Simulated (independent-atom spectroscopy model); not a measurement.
# Photoelectron survey of PbSeO₄

Material: PbSeO₄, density 6.416 g/cm³ (from a DFT-relaxed cell). Peak areas are calculated for a homogeneous solid (computed cross sections, dipole angular factors, TPP-2M paths, tabulated binding energies of the elements, no chemical shifts). The TPP-2M gap parameter is set to 0, which shortens the paths if the solid is an insulator. Listed are full shells bound by more than 14 eV, with kinetic energy above 150 eV and area above 1 % of the strongest (a doublet is listed only if both partners pass the cuts on binding and kinetic energy, and then whole if its stronger partner passes 1 %); Auger lines and the 2s levels of N, O and F are left out, and shallow levels are bands in real solids.

Input settings:

```yaml
task: "xps"
elements: ["Pb", "Se", "O"]
counts: [1, 1, 4]
density: 6.416   # g/cm^3
photon_energy: 1486.7   # eV
source_analyser_angle: 60   # deg
valence_electrons: 34
tpp_gap_parameter: 0.0   # eV
```

Conditions: photon energy 1486.7 eV, 60° between source and analyser.

| binding energy (eV) | assignment | relative intensity |
| --- | --- | --- |
| 18.1 | Pb 5d5/2 | 13.6 |
| 20.7 | Pb 5d3/2 | 9.5 |
| 54.6 | Se 3d5/2 | 11.2 |
| 55.5 | Se 3d3/2 | 7.7 |
| 83.3 | Pb 5p3/2 | 11.2 |
| 106.4 | Pb 5p1/2 | 4.4 |
| 136.9 | Pb 4f7/2 | 100.0 |
| 141.7 | Pb 4f5/2 | 78.4 |
| 147.0 | Pb 5s | 4.5 |
| 160.7 | Se 3p3/2 | 24.2 |
| 166.5 | Se 3p1/2 | 12.5 |
| 229.6 | Se 3s | 11.4 |
| 412.2 | Pb 4d5/2 | 87.8 |
| 434.3 | Pb 4d3/2 | 58.3 |
| 532.0 | O 1s | 75.1 |
| 643.5 | Pb 4p3/2 | 36.4 |
| 761.9 | Pb 4p1/2 | 10.8 |
| 891.8 | Pb 4s | 9.1 |

Problem. How do the shares of the listed intensity compare with the atomic fractions?

Solution. Pb: 74.9 % of the intensity, 16.7 % of the atoms; O: 13.3 % of the intensity, 66.7 % of the atoms; Se: 11.8 % of the intensity, 16.7 % of the atoms. Subshell cross sections and mean free paths differ from peak to peak.
